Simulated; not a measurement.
Zr₂Si:
```
CELL_PARAMETERS angstrom
     -3.31558     3.31558     2.64783
      3.31558    -3.31558     2.64783
      3.31558     3.31558    -2.64783
ATOMIC_POSITIONS crystal
  Zr 0.65757 0.15757 0.81515
  Zr 0.34243 0.84243 0.18485
  Zr 0.15757 0.34243 0.50000
  Zr 0.84243 0.65757 0.50000
  Si 0.25000 0.25000 0.00000
  Si 0.75000 0.75000 0.00000
```

Relaxed with r²SCAN. Special points in fractions of this cell's reciprocal vectors: Γ (0.000, 0.000, 0.000); X (0.000, 0.000, 0.500); M (-0.500, 0.500, 0.500); Z (0.409, 0.409, -0.409); Z0 (-0.409, 0.591, 0.409); P (0.250, 0.250, 0.250); N (0.000, 0.500, 0.000).

**Question.** List the band energies nearest the Fermi level at these points for plane-wave PAW r²SCAN.

**Answer.** In eV from the Fermi level; about four levels below and three above (degenerate sets whole), none deeper than 8.9 eV; points with the same levels are listed once.

| k | below | above |
|---|---|---|
| Γ | -1.26 -1.26 -1.13 -0.60 | 1.77 1.82 1.97 |
| X | -1.40 -1.12 -0.71 -0.25 | 1.14 1.24 1.50 |
| M | -2.12 -2.12 -1.68 -0.85 -0.55 | 0.22 0.26 0.32 0.32 |
| Z | -1.79 -0.90 -0.30 -0.21 | 0.46 0.46 0.69 |
| P | -0.81 -0.81 -0.66 -0.66 | 0.25 0.25 2.13 2.13 |
| N | -0.76 -0.76 -0.59 -0.59 | 0.29 0.29 1.80 1.80 |

Space group I4/mcm. The workflow started from a Materials Project entry (that database holds measured and hypothetical structures alike); the Crystallography Open Database files this formula in space group No. 140, but the cells were not matched. Its standing as an ambient phase is unchecked. The r²SCAN relaxation kept the symmetry of its start; its stability against distortions is not shown here. The run is not spin-polarised. Scalar-relativistic: spin–orbit coupling is off unless named, which matters more the heavier the elements.

Potentials: the earlier of the program's two PAW sets.
